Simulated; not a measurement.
# Hypothetical WGe2 (fluorite type, space group Fm-3m), scan of one atom of the cell

Starting cell, hypothetical WGe$_{2}$ (fluorite type, space group Fm-3m):

```
WGe2
1.0
    0.00000     6.12632     6.12632
    3.06316     0.00000     3.06316
    3.06316     3.06316     0.00000
W Ge
2 4
Direct
  0.00000   0.00000   0.00000
  0.50000   0.00000   0.00000
  0.12500   0.25000   0.25000
  0.62500   0.25000   0.25000
  0.37500   0.75000   0.75000
  0.87500   0.75000   0.75000
```

In this cell atom 6 (Ge, nearest neighbour W at 2.653 Å; its periodic images, 4.3 Å or more away, move with it) is moved by s towards the nearest neighbour, unit vector (-0.577, -0.577, 0.577); all other atoms and the cell stay fixed.

Method: PBE (plane waves to 420 eV, PAW, scalar-relativistic). k mesh 11×11×11 (Γ-centred), Fermi-Dirac smearing 0.05 eV. The energy includes the smearing's −TS. Stress and pressure are positive under compression. Left out: 2 of 11 points, with atoms too close for the PAW data. With partly filled bands, energies and forces of such displacements shift with the k mesh and the smearing. F∥ is the force on the atom along that direction. F⊥ is the part of the force across the line. Spin-orbit coupling is left out, though W is heavy. WGe2 is run without spin polarisation. WGe2 was placed on the fluorite prototype; in this space group it isn't among the measured cells at hand, so it is a hypothetical phase, unless it forms under other conditions. WGe2 was relaxed with its symmetry unable to fall. The zero of ΔE is the undisplaced structure.

```tsv
s (Å)	ΔE (meV/cell)	|F⊥| (eV/Å)	P (GPa)	F∥ (eV/Å)
-0.800	509	0.024	3.8	0.825
-0.640	379	0.041	3.0	0.804
-0.480	253	0.037	2.0	0.766
-0.320	137	0.025	1.1	0.673
-0.160	43	0.008	0.3	0.471
0.000	0	0.006	0.0	0.002
0.160	74	0.000	0.4	-1.054
0.320	390	0.034	2.0	-3.108
0.480	1154	0.080	5.3	-6.784
```

Read from the data:

The energy at s = 0.480 Å is 1154 meV/cell and the force along the line at s = -0.800 Å comes out as 0.825 eV/Å. The force constant k = d²E/ds² at s = 0 (finite differences) is 4.38 eV/Å². Symmetry of the curve: not even: the positive side lies higher at ±0.480 Å. Shape of the curve: a single well with its minimum at or next to zero displacement. Harmonic estimate at the end of the scan: ½ks² = 505 meV/cell against the computed 1154 meV/cell, so the well is stiffer than harmonic there.

(A displaced cell: forces are minus the slopes of the energy, force constants its curvatures, and phonons follow from these.)
